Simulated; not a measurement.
Task: MoPd (L1₀ or tetragonal B2, space group No. 123) is relaxed with DFT-PBEsol with PAW potentials. What lattice parameters of the conventional cell result?

Result: a = 2.683 Å, c = 4.086 Å.

Space group P4/mmm (L1₀ or tetragonal B2). The start of the workflow was typed in or built on a structure type; neither database checked (COD, Materials Project) lists it. Whether it is the stable phase at ambient conditions was not checked. The PBEsol relaxation kept the symmetry of its start; of distortions, only those at the zone centre were tested. No spin polarisation was allowed. Axis ratios of metals converge slowly with the k-mesh, so a and c are less sure than the volume.

Potentials: the earlier of the program's two PAW sets. The files were generated under PBE; for other functionals the program regenerates the frozen cores, and for LDA and PBEsol the local potential too.
